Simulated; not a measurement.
HfBrN:
```xyz
6
Lattice="3.5621 0.0000 0.0000 0.0000 4.1016 0.0000 0.0000 0.0000 8.7809" Properties=species:S:1:pos:R:3 pbc="T T T"
Hf     1.7811     0.0000     0.8619
Hf     0.0000     2.0508     7.9190
Br     1.7811     2.0508     5.8451
Br     0.0000     0.0000     2.9358
N      1.7811     2.0508     0.3029
N      0.0000     0.0000     8.4779
```

Relaxed with r²SCAN+D4.

Q: Decompose the optical modes at the zone centre into irreducible representations, and say which are infrared and Raman allowed.

A: Point group mmm: Γ_opt = 3Ag + 2B1u + 3B2g + 2B2u + 3B3g + 2B3u. Infrared: B1u, B2u, B3u. Raman: Ag, B2g, B3g.

Q: Assign frequencies (DFPT, the unnamed program at the r²SCAN+D4 level (PAW); without the LO–TO term).

A: B3g 56, B2u 60, B2g 92, B3u 99, B2g 134, Ag 134, B3g 151, B1u 201, Ag 239, B3u 399, B2u 435, Ag 455, B1u 589, B2g 632, B3g 687 cm⁻¹.

Subscripts of B labels follow the axes of the standard setting.

Space group Pmmn. The workflow started from a Materials Project entry (that database holds measured and hypothetical structures alike); the Crystallography Open Database files this formula in space group No. 59, but the cells were not matched. Whether it is the stable phase at ambient conditions was not checked. The r²SCAN+D4 relaxation kept the symmetry of its start; of distortions, only those at the zone centre were tested. The run is not spin-polarised. Scalar-relativistic: spin–orbit coupling is off unless named, which matters more the heavier the elements.

Potentials: the later of the program's two PAW sets.
